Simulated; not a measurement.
## Computed properties of Hf2S

Hf2S:
```
Hf2S
1.0
    3.38159     0.00000     0.00000
   -1.69080     2.92855     0.00000
    0.00000     0.00000    11.73905
Hf S
4 2
Direct
  0.66667   0.33333   0.89960
  0.33333   0.66667   0.10040
  0.33333   0.66667   0.39960
  0.66667   0.33333   0.60040
  0.00000   0.00000   0.75000
  0.00000   0.00000   0.25000
```

Space group P6_3/mmc (No. 194); conventional cell a = 3.382 Å, b = 3.382 Å, c = 11.739 Å, α = 90.00°, β = 90.00°, γ = 120.00°.

Method: plane-wave PAW r²SCAN. The cell and atoms are relaxed at this level. Other levels are named where they apply.

Cell and energy:

```
Property                                                       Value
-----------------------------------------------------  -------------
Volume per atom                                             19.38 Å³
Density                                                  11.11 g/cm³
Formation energy from the elements (no fitted shifts)  -1.17 eV/atom
```

Electronic structure:

```
Property                                                                     Value
------------------------------------  --------------------------------------------
Electronic character                                             metallic (no gap)
Density of states at the Fermi level  0.38 states/eV per atom (mean over ±0.08 eV)
Gap with spin–orbit coupling                                       none (metallic)
```

Mechanics:

```
Property                                                                                        Value
--------------------------------------------  -------------------------------------------------------
Bulk modulus (Birch–Murnaghan fit)                                                            138 GPa
Pressure derivative B′                                                                            3.9
Elastic constants (relaxed ions, GPa)         C11 = 214, C12 = 91.2, C13 = 91.5, C33 = 288, C44 = 104
Mechanical stability                                           stable (all eigenvalues of C positive)
Hill bulk and shear moduli                                                           139 and 81.0 GPa
Young's modulus                                                                               203 GPa
Poisson's ratio                                                                                  0.26
Debye temperature from the elastic constants                                                    332 K
```

Charges:

```
Item                         Value
-------------  -------------------
Bader charges  Hf +0.72, S -1.43 e
```

The workflow started from a Materials Project entry (that database holds measured and hypothetical structures alike); the Crystallography Open Database copy checked does not list it. Its standing as an ambient phase is unchecked. Symmetry was held in the r²SCAN relaxation; its stability against distortions is not shown here. No spin polarisation was allowed. As this level gives no gap, shear constants depend on the k-mesh and smearing (Fermi–Dirac, 0.1 eV here). On the denser mesh and wider smearing of the elastic run this cell carries a stress of 0.4 GPa. The references are the lowest solids computed at this level, not always the standard phases. Spin–orbit coupling is left out wherever it is not named.

Potentials: the later of the program's two PAW sets.
